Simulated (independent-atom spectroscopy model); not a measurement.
# BaLaCuRuO₆: electron backscattering and penetration

Material: BaLaCuRuO₆, density 6.815 g/cm³ (from a DFT-relaxed cell). Monte Carlo simulation with 6000 electron tracks, free-atom Dirac elastic cross sections and the Joy-Luo stopping power; no straggling, secondaries or channelling.

Beam tilt 0° from the normal.

| beam (keV) | backscatter coefficient | mean exit energy / beam energy | depth holding 99 % of tracks (nm) | median deposition depth (nm) | radius holding 90 % of exits (nm) |
| --- | --- | --- | --- | --- | --- |
| 3 | 0.32 | 0.70 | 72 | 22 | 34 |
| 5 | 0.32 | 0.70 | 150 | 46 | 79 |
| 10 | 0.34 | 0.71 | 450 | 140 | 240 |

Run: 0.59 s of CPU time on 1 thread of Intel(R) Xeon(R) Processor @ 2.60GHz (shared host), peak memory 0.87 GiB.
